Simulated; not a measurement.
CsHgBr₃:
```
CELL_PARAMETERS angstrom
      5.60058     0.00000     0.00000
      0.00000     5.60058     0.00000
      0.00000     0.00000     5.60058
ATOMIC_POSITIONS crystal
  Cs 0.00000 0.00000 0.00000
  Hg 0.50000 0.50000 0.50000
  Br 0.00000 0.50000 0.50000
  Br 0.50000 0.00000 0.50000
  Br 0.50000 0.50000 0.00000
```

Relaxed with r²SCAN. Special points in fractions of this cell's reciprocal vectors: Γ (0.000, 0.000, 0.000); X (0.000, 0.500, 0.000); M (0.500, 0.500, 0.000); R (0.500, 0.500, 0.500).

Task: List the band energies nearest the Fermi level at these points for DFT-r²SCAN with PAW potentials.

Result: In eV from the Fermi level; about four levels below and three above (degenerate sets whole), none deeper than 8.9 eV; points with the same levels are listed once. The run gives a metal. Its Fermi level is from an 8×8×8 mesh with 0.05 eV Gaussian smearing and lies about 0.05 eV lower on an 11×11×11 mesh, so the levels at -0.01 and -0.02 eV can fall on either side of it.

| k | below | above |
|---|---|---|
| Γ | -1.05 -1.05 -1.05 -0.94 | 5.01 5.58 5.58 |
| X | -1.32 -1.32 -1.25 -1.25 | 2.51 6.48 6.86 |
| M | -1.44 -1.44 -0.71 -0.02 | 3.96 6.34 6.34 |
| R | -0.70 -0.70 -0.70 -0.01 -0.01 | 5.21 5.21 5.21 |

Space group Pm-3m (cubic perovskite). The workflow started from an entry of the Crystallography Open Database (COD), which files this formula under 2 space groups. Whether it is the stable phase at ambient conditions was not checked. Symmetry was held in the r²SCAN relaxation; its stability against distortions is not shown here. Scalar-relativistic: spin–orbit coupling is off unless named, which matters more the heavier the elements.

Potentials: the later of the program's two PAW sets.
